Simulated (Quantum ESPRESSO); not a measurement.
## Ge4Si3 (input and log of a self-consistent run)

A calculation, not a measurement. The program is pw.x of Quantum ESPRESSO 7.5 (plane-wave density functional theory). The cell is made up: 7 atoms on a zincblende/diamond lattice with one site empty, with randomly drawn elements, strain and displacements, not relaxed. PseudoDojo standard norm-conserving files (v0.5 for PBE, v0.4.1 for LDA and PBEsol) set the functional; there is no spin polarisation, spin-orbit coupling or dispersion term, and the masses in the input are unused placeholders. A spin-polarised start on this cell or one of its family kept no moment.

Input:

```
&control calculation='scf', pseudo_dir='./dojo.nc.sr.pbe.v0_5.standard.upf', outdir='./o', disk_io='medium', tprnfor=.true., tstress=.true. /
&system ibrav=0, nat=7, ntyp=2, nbnd=44, ecutwfc=77.98206166, nosym=.true., tot_charge=0,
 occupations='smearing', smearing='fd', degauss=0.0073498644
/
&electrons conv_thr=7.350e-09, electron_maxstep=60, /
ATOMIC_SPECIES
Ge 1.0 Ge.upf
Si 1.0 Si.upf
CELL_PARAMETERS angstrom
5.6447 0.0 0.0
0.0 5.6447 0.0
0.0 0.0 5.6447
ATOMIC_POSITIONS angstrom
Ge -0.0018 0.0234 0.0247
Ge -0.0292 2.8546 2.8659
Si 2.7827 2.8677 -0.0341
Si 1.4187 1.3865 1.3855
Ge 1.4446 4.195 4.1894
Si 4.2745 1.3926 4.264
Ge 4.2023 4.197 1.3772
K_POINTS automatic
6 6 6 1 1 1
```

The log is shortened where brackets say so; the opening notice, blank lines, dates and the lines on written files are dropped, and the path of the files is cut. It prints rydbergs, bohrs and kilobars, and counts compression as positive stress.

```
     Program PWSCF v.7.5
     Parallel version (MPI & OpenMP), running on       1 processor cores
     Number of MPI processes:                 1
     Threads/MPI process:                     1
     [start-up lines left out]
     bravais-lattice index     =            0
     lattice parameter (alat)  =      10.6669  a.u.
     unit-cell volume          =    1213.7219 (a.u.)^3
     number of atoms/cell      =            7
     number of atomic types    =            2
     number of electrons       =        68.00
     number of Kohn-Sham states=           44
     kinetic-energy cutoff     =      77.9821  Ry
     charge density cutoff     =     311.9282  Ry
     scf convergence threshold =      7.3E-09
     mixing beta               =       0.7000
     number of iterations used =            8  plain     mixing
     Exchange-correlation= PBE
                           (   1   4   3   4   0   0   0)
     [axes and pseudopotential details left out]
   Cartesian axes
     site n.     atom                  positions (alat units)
         1        Ge     tau(   1) = (  -0.0003189   0.0041455   0.0043758  )
         2        Ge     tau(   2) = (  -0.0051730   0.5057133   0.5077152  )
         3        Si     tau(   3) = (   0.4929757   0.5080341  -0.0060411  )
         4        Si     tau(   4) = (   0.2513331   0.2456286   0.2454515  )
         5        Ge     tau(   5) = (   0.2559215   0.7431750   0.7421829  )
         6        Si     tau(   6) = (   0.7572590   0.2467093   0.7553989  )
         7        Ge     tau(   7) = (   0.7444683   0.7435293   0.2439811  )
     number of k points=   108  Fermi-Dirac smearing, width (Ry)=  0.0073
     Number of k-points >= 100: set verbosity='high' to print them.
     Dense  grid:   112931 G-vectors     FFT dimensions: (  60,  60,  60)
     Estimated max dynamical RAM per process >     143.03 MB
     Initial potential from superposition of free atoms
     starting charge      67.9949, renormalised to      68.0000
     Starting wfcs are   48 randomized atomic wfcs
     total cpu time spent up to now is       38.5 secs
     per-process dynamical memory:    89.8 Mb
     Self-consistent Calculation
     iteration #  1     ecut=    77.98 Ry     beta= 0.70
     Davidson diagonalization with overlap
     ethr =  1.00E-02,  avg # of iterations =  3.0
     Threshold (ethr) on eigenvalues was too large:
     Diagonalizing with lowered threshold
     Davidson diagonalization with overlap
     ethr =  1.59E-04,  avg # of iterations =  6.9
     total cpu time spent up to now is      307.1 secs
     total energy              =    -739.72061761 Ry
     estimated scf accuracy    <       0.12522199 Ry
     iteration #  2     ecut=    77.98 Ry     beta= 0.70
     Davidson diagonalization with overlap
     ethr =  1.84E-04,  avg # of iterations =  2.0
     total cpu time spent up to now is      394.7 secs
     total energy              =    -739.72703165 Ry
     estimated scf accuracy    <       0.03665309 Ry
     iteration #  3     ecut=    77.98 Ry     beta= 0.70
     Davidson diagonalization with overlap
     ethr =  5.39E-05,  avg # of iterations =  2.3
     total cpu time spent up to now is      474.9 secs
     total energy              =    -739.73569075 Ry
     estimated scf accuracy    <       0.01486342 Ry
     iteration #  4     ecut=    77.98 Ry     beta= 0.70
     Davidson diagonalization with overlap
     ethr =  2.19E-05,  avg # of iterations =  2.0
     total cpu time spent up to now is      571.5 secs
     total energy              =    -739.73841775 Ry
     estimated scf accuracy    <       0.00347211 Ry
     iteration #  5     ecut=    77.98 Ry     beta= 0.70
     Davidson diagonalization with overlap
     ethr =  5.11E-06,  avg # of iterations =  4.9
     total cpu time spent up to now is      662.1 secs
     total energy              =    -739.73909774 Ry
     estimated scf accuracy    <       0.00012183 Ry
     iteration #  6     ecut=    77.98 Ry     beta= 0.70
     Davidson diagonalization with overlap
     ethr =  1.79E-07,  avg # of iterations =  4.6
     total cpu time spent up to now is      758.2 secs
     total energy              =    -739.73912799 Ry
     estimated scf accuracy    <       0.00004388 Ry
     iteration #  7     ecut=    77.98 Ry     beta= 0.70
     Davidson diagonalization with overlap
     ethr =  6.45E-08,  avg # of iterations =  2.0
     total cpu time spent up to now is      839.7 secs
     total energy              =    -739.73913745 Ry
     estimated scf accuracy    <       0.00000279 Ry
     iteration #  8     ecut=    77.98 Ry     beta= 0.70
     Davidson diagonalization with overlap
     ethr =  4.10E-09,  avg # of iterations =  2.6
     total cpu time spent up to now is      928.7 secs
     total energy              =    -739.73913808 Ry
     estimated scf accuracy    <       0.00000068 Ry
     iteration #  9     ecut=    77.98 Ry     beta= 0.70
     Davidson diagonalization with overlap
     ethr =  9.94E-10,  avg # of iterations =  2.0
     total cpu time spent up to now is      999.4 secs
     total energy              =    -739.73913824 Ry
     estimated scf accuracy    <       0.00000007 Ry
     iteration # 10     ecut=    77.98 Ry     beta= 0.70
     Davidson diagonalization with overlap
     ethr =  1.09E-10,  avg # of iterations =  2.3
     total cpu time spent up to now is     1081.7 secs
     End of self-consistent calculation
     Number of k-points >= 100: set verbosity='high' to print the bands.
     the Fermi energy is     6.2947 ev
!    total energy              =    -739.73913825 Ry
     estimated scf accuracy    <          5.0E-09 Ry
     smearing contrib. (-TS)   =      -0.00574919 Ry
     internal energy E=F+TS    =    -739.73338906 Ry
     The total energy is F=E-TS. E is the sum of the following terms:
     one-electron contribution =    -493.55949905 Ry
     hartree contribution      =     283.55491686 Ry
     xc contribution           =    -183.35179343 Ry
     ewald contribution        =    -346.37701344 Ry
     convergence has been achieved in  10 iterations
     Forces acting on atoms (cartesian axes, Ry/au):
     atom    1 type  1   force =     0.00998461   -0.00815780   -0.01026638
     atom    2 type  1   force =     0.00229217   -0.04356038   -0.02481578
     atom    3 type  2   force =     0.01325844   -0.05491735    0.00640975
     atom    4 type  2   force =     0.01127066    0.02685614    0.01185703
     atom    5 type  1   force =     0.00787350    0.04340272    0.00304059
     atom    6 type  2   force =    -0.03088830    0.02195210    0.00424168
     atom    7 type  1   force =    -0.01379109    0.01442457    0.00953310
     Total force =     0.104451     Total SCF correction =     0.000347
     Computing stress (Cartesian axis) and pressure
          total   stress  (Ry/bohr**3)                   (kbar)     P=      -19.59
  -0.00014355   0.00006548   0.00018364          -21.12        9.63       27.02
   0.00006548  -0.00013858  -0.00003466            9.63      -20.39       -5.10
   0.00018364  -0.00003466  -0.00011730           27.02       -5.10      -17.26
     init_run     :     35.45s CPU     38.36s WALL (       1 calls)
     electrons    :    969.22s CPU   1043.46s WALL (       1 calls)
     forces       :     18.27s CPU     18.44s WALL (       1 calls)
     stress       :     43.87s CPU     44.07s WALL (       1 calls)
     [timing details left out]
     PWSCF        :  17m47.19s CPU  19m 5.13s WALL
     JOB DONE.
```

In other units: free energy -10064.664 eV for the cell, pressure -1.96 GPa, largest force component 1.412 eV/Å. A rerun of a related cell, with the same atoms placed differently, at 1347 eV and a 8 x 8 x 8 mesh moved values by no more than 0.005 eV in energy, 0.02 GPa in stress and 0.003 eV/Å in force.